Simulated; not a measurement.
ZnPt:
```
CELL_PARAMETERS angstrom
      2.87695     0.00000     0.00000
      0.00000     2.87695     0.00000
      0.00000     0.00000     3.52649
ATOMIC_POSITIONS crystal
  Zn 0.50000 0.50000 0.50000
  Pt 0.00000 0.00000 0.00000
```

Relaxed with PBE. Special points in fractions of this cell's reciprocal vectors: Γ (0.000, 0.000, 0.000); X (0.000, 0.500, 0.000); M (0.500, 0.500, 0.000); Z (0.000, 0.000, 0.500); R (0.000, 0.500, 0.500); A (0.500, 0.500, 0.500).

Question: List the band energies nearest the Fermi level at these points for PBE in a plane-wave PAW code.

Answer: In eV from the Fermi level; about four levels below and three above (degenerate sets whole), none deeper than 8.9 eV; points with the same levels are listed once.

| k | below | above |
|---|---|---|
| Γ | -3.90 -1.48 -1.48 -0.93 | 2.47 8.34 8.34 |
| X | -4.15 -4.08 -2.58 -1.57 | 1.14 9.07 9.66 |
| M | -2.52 -2.52 -0.33 -0.33 | 0.18 5.00 5.46 |
| Z | -2.35 -2.35 -1.87 -0.99 | 12.29 13.57 13.57 |
| R | -1.78 -1.55 -1.22 -1.18 | 3.04 4.11 13.47 |
| A | -5.52 -4.97 -4.97 -1.26 | 0.19 2.71 5.12 5.12 |

Space group P4/mmm (L1₀ or tetragonal B2). The workflow started from a Materials Project entry (that database holds measured and hypothetical structures alike); the Crystallography Open Database files this formula in space group No. 123, but the cells were not matched. Its standing as an ambient phase is unchecked. The PBE relaxation kept the symmetry of its start; whether a distortion lowers the energy is not shown. The run is not spin-polarised. Scalar-relativistic: spin–orbit coupling is off unless named, which matters more the heavier the elements.

Potentials: the later of the program's two PAW sets.
